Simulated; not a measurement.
Hypothetical YSi (rock salt) is sheared across one {110} plane: the third cell vector gains the shift, so faults repeat every 6.2 Å. The cut lies between planes 2.06 Å apart; the cell height is held.

```
YSi
1.0
    4.12557     0.00000     0.00000
    0.00000     5.83443     0.00000
    2.06278     2.91722     6.18835
Si Y
3 3
Direct
  0.00000   0.00000   0.83333
  0.33333   0.33333   0.16667
  0.66667   0.66667   0.50000
  0.00000   0.50000   0.83333
  0.33333   0.83333   0.16667
  0.66667   0.16667   0.50000
```

In-plane vectors a = (4.126, 0.000) Å, b = (0.000, 5.834) Å, area 24.07 Å². The shift is s times the vector a (length 4.126 Å), so s = 1 restores the start. Atoms relax along the normal only. γ = [E(shift) − E(0)] / area.

Computed with r2SCAN (plane waves to 500 eV, PAW, scalar-relativistic). k mesh 10×10×10 (Γ-centred), Fermi-Dirac smearing 0.05 eV. Energies are extrapolated to zero smearing. Some relaxations began with atoms very close together and may have settled on another branch. With partly filled bands, the k mesh leaves noise in γ, roughly 0.02 J/m² as judged from a few cases. Faults lie only 6.2 Å apart, and holding the cell height raises γ above its relaxed value. YSi is run without spin polarisation. YSi was placed on the rocksalt prototype; in this space group it isn't among the measured cells at hand, so it is a hypothetical phase, unless it forms under other conditions. YSi was relaxed with its symmetry unable to fall. The zero of γ is zero shift. The last digit holds for this mesh only.

```csv
s,γ (J/m²)
0.000,0.00
0.083,0.19
0.167,withheld
0.250,0.92
0.333,1.19
0.417,1.36
0.500,1.42
0.583,1.36
0.667,1.19
0.750,0.92
0.833,withheld
0.917,0.19
```

Task: Fit a Fourier form (three harmonics of 1 − cos and sin) to the given rows and predict γ at s = 0.833.

Result: Least squares on the 10 given rows: γ = (0.682)·[1 − cos(2πs)] + (0.108)·[1 − cos(4πs)] + (0.032)·[1 − cos(6πs)], in J/m²; root-mean-square residual 0.008 J/m². At 0.833 the fit gives 0.57 J/m²; the calculation gives 0.56 J/m², so the interpolation is off by 0.01 (+1.8 %). 

(The slope of γ gives the shear force per area between the displaced halves; near zero shift its curvature is an elastic stiffness.)
